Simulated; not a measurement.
Input:

K2S:
```xyz
3
Lattice="0.0000 3.6679 3.6679 3.6679 0.0000 3.6679 3.6679 3.6679 0.0000" Properties=species:S:1:pos:R:3 pbc="T T T"
K      1.8340     1.8340     1.8340
K      5.5019     5.5019     5.5019
S      0.0000     0.0000     0.0000
```

This is the PBEsol-relaxed structure.

**Question.** All from the unnamed program at the PBEsol level (PAW), unless another level is named. Give the electronic dielectric constant ε∞ (DFPT).

**Answer.** 3.16.

**Question.** What about the Born charges (a third of the trace)?

**Answer.** K +0.97, S -1.93 e.

Space group Fm-3m (anti-fluorite). The cell was relaxed with PBEsol under the symmetry of its start.

Potentials: the later of the program's two PAW sets.
